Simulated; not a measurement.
Ca4SiSe2: balancing the decomposition

Computed with an electronic-structure code, DFT PBE, scalar-relativistic, plane waves, PAW. All cells share a 420 eV cutoff and Γ-centred k meshes spaced at most about 0.3 Å⁻¹ (about 0.25 or finer for metals, 2π included). No spin polarisation.

Formation energies are uncorrected and refer to the elements' standard structures at the same level.

These are static total energies at zero pressure. The reference form of Se is held partly by dispersion forces, which this level lacks.

A trial structure of Ca4SiSe2 (reached from: MnIn2Te4 type (I-42m); relaxed: space group I-42m (No. 121), a = 6.102 Å, c = 15.196 Å) has a formation energy of -0.840 eV/atom. At its composition the lowest mixture among the elements and 9 reference phases computed alike (others may be missing) consists of these:

```json
{"phase": "CaSe (Fm-3m)", "source": "textbook type", "ΔE_f (eV/atom)": "-2.031"}
{"phase": "Ca2Si (Pnma)", "source": "Materials Project", "ΔE_f (eV/atom)": "-0.465"}
```

**Question.** Write the balanced decomposition and find its energy per atom, per formula unit and per mole of formula units.

**Answer.** Balancing Ca, Si and Se gives Ca4SiSe2 → 2 CaSe + Ca2Si. The left side holds 7 atoms, and the products take 4/7 (CaSe) and 3/7 (Ca2Si) of them. The mixture therefore lies at 4/7 × (-2.031) + 3/7 × (-0.465) = -1.360 eV/atom. The reaction energy is -1.360 − (-0.840) = -0.520 eV/atom. Times 7 atoms that is -3.640 eV per Ca4SiSe2, and times 96.485 it is -351 kJ per mole of Ca4SiSe2. Decomposition is downhill, so the trial structure is unstable against this mixture.
